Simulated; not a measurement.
ZrRu:
Space group Pm-3m (No. 221); a = 3.232 Å, b = 3.232 Å, c = 3.232 Å, α = 90.00°, β = 90.00°, γ = 90.00°

| atom | site | symmetry | x | y | z |
|---|---|---|---|---|---|
| Ru | 1a | m-3m | 0.0000 | 0.0000 | 0.0000 |
| Zr | 1b | m-3m | 0.5000 | 0.5000 | 0.5000 |

Relaxed with PBEsol.

**Question.** Decompose the optical modes at the zone centre into irreducible representations, and say which are infrared and Raman allowed.

**Answer.** Point group m-3m: Γ_opt = T1u. Infrared: T1u. Raman: none.

**Question.** Assign frequencies (DFPT, PBEsol (plane waves, PAW)).

**Answer.** T1u 189 cm⁻¹.

The workflow started from an entry of the Crystallography Open Database (COD). Its standing as an ambient phase is unchecked. Symmetry was held in the PBEsol relaxation; of distortions, only those at the zone centre were tested. No spin polarisation was allowed. As this level gives no gap, phonon frequencies hold no LO–TO term and depend on the k-mesh and smearing (Fermi–Dirac, 0.1 eV here).

Potentials: the later of the program's two PAW sets.
